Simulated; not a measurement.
The relaxed structure here is a generated cell of MoS2: the first start was made by placing the elements on the sites of a structure type, and the end was not matched to a known phase here, so it may be hypothetical. Known forms of MoS2 include space group No. 160, 194.

The end point of a relaxation of MoS2. Space group Pnnm (No. 58), AFLOW prototype AB2_oP6_58_a_g (as in Fe2C). The numbers are results of PBEsol (plane waves to 420 eV, PAW, scalar-relativistic), not measurements.

```cif
data_Mo2S4
_chemical_formula_sum 'Mo2 S4'
_space_group_name_H-M_alt 'P 1'
_space_group_IT_number 1
_cell_length_a 5.16956
_cell_length_b 5.95266
_cell_length_c 3.10247
_cell_angle_alpha 90.000
_cell_angle_beta 90.000
_cell_angle_gamma 90.000
loop_
_space_group_symop_operation_xyz
  'x, y, z'
loop_
_atom_site_label
_atom_site_type_symbol
_atom_site_fract_x
_atom_site_fract_y
_atom_site_fract_z
_atom_site_occupancy
Mo1 Mo 0.50000 0.50000 0.50000 1
Mo2 Mo 0.00000 0.00000 0.00000 1
S1 S 0.68578 0.86329 0.50000 1
S2 S 0.18578 0.63671 0.00000 1
S3 S 0.81422 0.36329 0.00000 1
S4 S 0.31422 0.13671 0.50000 1
```

For MoS2, the volume per atom is 15.91 Å³, the band gap is zero (metallic) and the density of states at the Fermi level is about 0.24 states/eV/atom (0.05 eV Fermi–Dirac broadening, 9×8×15 k-mesh). The shortest distances comes out as Mo–S 2.37 Å; S–S 2.52 Å; Mo–Mo 3.10 Å. The k-mesh is 9×8×15.

Band energies at high-symmetry points (eV from the Fermi level; labels of this space group; no spin-orbit coupling), from −5 eV up to 2.5 eV:

| point | energies |
|---|---|
| Γ | -4.77 -4.34 -3.93 -3.16 -3.10 -2.19 -1.70 -1.39 -0.41 -0.32 0.04 0.20 0.39 0.45 0.64 |
| X | -4.53 -4.53 -4.12 -4.12 -3.40 -3.40 -1.83 -1.83 -1.21 -1.21 -1.11 -1.11 1.54 1.54 1.98 1.98 |
| S | -4.83 -4.83 -3.52 -3.52 -3.12 -3.12 -2.45 -2.45 -1.76 -1.76 -0.23 -0.23 0.25 0.25 2.44 2.44 |
| Y | -4.21 -4.21 -3.07 -3.07 -1.67 -1.67 -1.52 -1.52 -0.91 -0.91 1.31 1.31 1.79 1.79 |
| Z | -4.82 -4.82 -4.19 -4.19 -4.10 -4.10 -1.81 -1.81 -0.27 -0.27 2.05 2.05 2.34 2.34 |
| U | -4.59 -4.59 -3.54 -3.54 -1.19 -1.19 -0.26 -0.26 0.36 0.36 |
| R | -4.60 -4.60 -4.51 -4.51 -2.94 -2.94 -1.67 -1.67 -0.44 -0.44 1.19 1.19 2.42 2.42 |
| T | -4.35 -4.35 -4.04 -4.04 -2.49 -2.49 -2.42 -2.42 -1.44 -1.44 1.58 1.58 |

No spin polarisation in the result.

The run could not lose the symmetry of its start, so the end can be a saddle point.
